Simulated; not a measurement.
The start is a relaxed TiO2 cell shaken by Gaussian noise of σ = 0.08 Å a coordinate. The cell and all atomic positions are relaxed at zero pressure with r2SCAN (plane waves to 500 eV, PAW, scalar-relativistic). The first steps use a 5×8×5 k-mesh.

Initial structure:
```yaml
crystal:
  lattice:
    - [5.18256, 0.00000, 0.00000]
    - [0.00000, 3.15834, 0.00000]
    - [0.00000, 0.00000, 6.25529]
  atoms:
    - { symbol: Ti, position: [0.25700, 0.23478, 0.10968] }
    - { symbol: Ti, position: [0.77534, 0.28006, 0.41671] }
    - { symbol: Ti, position: [0.76401, 0.78222, 0.91980] }
    - { symbol: Ti, position: [0.22958, 0.78727, 0.59505] }
    - { symbol: O, position: [0.13704, 0.21278, 0.41951] }
    - { symbol: O, position: [0.63965, 0.24650, 0.07645] }
    - { symbol: O, position: [0.85518, 0.74242, 0.58204] }
    - { symbol: O, position: [0.32967, 0.79204, 0.91644] }
    - { symbol: O, position: [0.01416, 0.24789, 0.82677] }
    - { symbol: O, position: [0.49877, 0.27931, 0.65290] }
    - { symbol: O, position: [0.97653, 0.76118, 0.16312] }
    - { symbol: O, position: [0.47904, 0.76095, 0.35114] }
```

Task: How large is the pressure on the unrelaxed cell, and of which sign?

Result: +7.8 GPa (positive: the cell is compressed).

Task: What is the largest force in the starting geometry, and on which atom (counted from 1)?

Result: 5.17 eV/Å, on Ti4 (atoms numbered as listed).

Task: How much energy is released per atom?

Result: 0.16 eV/atom.

Task: Is the parent structure recovered?

Result: The parent structure is recovered, Pnma (No. 62).

It ends as:

```cif
data_O8Ti4
_chemical_formula_sum 'Ti4 O8'
_space_group_name_H-M_alt 'Pnma'
_space_group_IT_number 62
_space_group_name_Hall '-P 2ac 2n'
_cell_length_a 5.18238
_cell_length_b 3.15855
_cell_length_c 6.25592
_cell_angle_alpha 90.000
_cell_angle_beta 90.000
_cell_angle_gamma 90.000
loop_
_atom_site_label
_atom_site_type_symbol
_atom_site_symmetry_multiplicity
_atom_site_Wyckoff_symbol
_atom_site_fract_x
_atom_site_fract_y
_atom_site_fract_z
_atom_site_occupancy
Ti1 Ti 4 c 0.24606 0.25000 0.39751 1
O1 O 4 c 0.13550 0.25000 0.08377 1
O2 O 4 c 0.01230 0.25000 0.65189 1
```

No spin polarisation in the result.

The first start was generated by placing the elements on the sites of a structure type. A measured structure of TiO2 has the same space group, Pnma (No. 62); the sites were not compared with it. Another known form has space group No. 61.
